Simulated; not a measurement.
Ga3Ni2 (La2O3 or Ni2Al3 type, P-3m1) at seven volumes, plane-wave PAW PBE, shape and atoms relaxed at each. One row is withheld.

| V (Å³/atom) | P (GPa) |
|---|---|
| 12.882 | 14.66 |
| 13.307 | ? |
| 13.731 | 4.04 |
| 14.156 | 0.00 |
| 14.581 | -3.37 |
| 15.005 | -6.15 |
| 15.430 | -8.43 |

**Question.** Fit the shown pressures and predict the withheld one.

**Answer.** P = (3/2)B₀(x^(7/2) − x^(5/2))[1 + (3/4)(B′ − 4)(x − 1)] with x = (V₀/V)^(2/3). Least squares on the six rows gives V₀ = 14.156 Å³/atom, B₀ = 122 GPa, B′ = 5.12. At V = 13.307, x = 1.0421 and P = 8.84 GPa. The run itself gave 8.88 GPa.

The first step of the workflow began from a Materials Project structure, measured or hypothetical; the Crystallography Open Database files this formula in space group No. 164, but the cells were not matched. Whether it is the stable phase at ambient conditions was not checked. Symmetry was held in the PBE relaxation; of distortions, only those at the zone centre were tested. The run is not spin-polarised.

Potentials: the later of the program's two PAW sets.
